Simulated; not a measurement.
**Question.** CeB$_{6}$ in space group Pm-3m (No. 221; Ce on 1b, B on 6e) is relaxed with the unnamed program at the PBEsol level (PAW). What lattice parameters of the conventional cell result?

**Answer.** a = 4.090 Å.

These are the values of the symmetrised cell.

**Question.** Give the free coordinates with the occupied sites.

**Answer.** In one choice of origin and axes:

```tsv
atom	site	symmetry	x	y	z
Ce	1b	m-3m	0.5000	0.5000	0.5000
B	6e	4m.m	0.0000	0.0000	0.3016
```

**Question.** Is it a metal or does it have a gap at this level?

**Answer.** No gap at this level.

The workflow started from a Materials Project entry (that database holds measured and hypothetical structures alike); the Crystallography Open Database files this formula in space group No. 221, but the cells were not matched. Whether it is the stable phase at ambient conditions was not checked. The PBEsol relaxation kept the symmetry of its start; whether a distortion lowers the energy is not shown. The final state is ferromagnetic, chosen from 4 collinear starts compared on coarse meshes (ties went to the first, and starts can fall back to one state), not a proven ground state. The 4f shell is in the valence, and the state reached may lie above the lowest one. No Hubbard U is applied. Scalar-relativistic: spin–orbit coupling is off unless named, which matters more the heavier the elements.

Potentials: the later of the program's two PAW sets.
